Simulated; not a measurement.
An input:

Input:
```yaml
crystal:
  lattice:
    - [3.3124908931, 0.0, 0.0]
    - [-1.6562454465, 2.8687012632, 0.0]
    - [0.0, 0.0, 12.6390065272]
  atoms:
    - { symbol: S, position: [0.3333333333, 0.6666666667, 0.6250361092] }
    - { symbol: Ta, position: [0.0, 0.0, 0.75] }
    - { symbol: S, position: [0.3333333333, 0.6666666667, 0.8749638908] }
    - { symbol: Li, position: [0.0, 0.0, 0.0] }
    - { symbol: S, position: [0.6666666667, 0.3333333333, 0.1250361092] }
    - { symbol: Ta, position: [0.0, 0.0, 0.25] }
    - { symbol: S, position: [0.6666666667, 0.3333333333, 0.3749638908] }
    - { symbol: Li, position: [0.0, 0.0, 0.5] }
kpoints:
  mp_grid: { grid: [8, 8, 2] }
  band_path:
    path:
      - [[0.0, 0.0, 0.0], [0.5, 0.0, 0.0], [0.3333333333, 0.3333333333, 0.0], [0.0, 0.0, 0.0], [0.0, 0.0, 0.5], [0.5, 0.0, 0.5], [0.3333333333, 0.3333333333, 0.5], [0.0, 0.0, 0.5]]  # Γ-M-K-Γ-A-L-H-A
      - [[0.5, 0.0, 0.5], [0.5, 0.0, 0.0]]  # L-M
      - [[0.3333333333, 0.3333333333, 0.5], [0.3333333333, 0.3333333333, 0.0]]  # H-K
      - [VBM, CBM]
    npoints: 8
basis: { xc_grid: 2 }
hamiltonian:
  xc: pbe
  dispersion: d3bj
  pseudopotentials: { kind: paw }
magnetization: { noncollinear: true, spin_orbit: true }
scf:
  n_extra_bands: 16
  convergence: { dr2_threshold: 0.0000000001 }
  occupations: { method: gaussian, width: 0.01 }
checkpoint: { write: soc.run }
output: { eigenvalues: true }
```

Problem. How many symmetry operations and irreducible k-points will the run report?

Solution. 24 operations, 20 of 128 k-points.

Problem. With a cutoff of 420 eV, how many plane waves at Γ?

Solution. 2371.

It took about 5 core-minutes (a rough figure) on shared server cores.

Space group P6_3/mmc. A made-up cell: these elements were put on the sites of a structure type; the Crystallography Open Database copy checked does not list it. Whether it is the stable phase at ambient conditions was not checked. The PBE+D3(BJ) relaxation kept the symmetry of its start; of distortions, only those at the zone centre were tested. No spin polarisation was allowed.

Potentials: the later of the program's two PAW sets.

The program is a plane-wave DFT code.
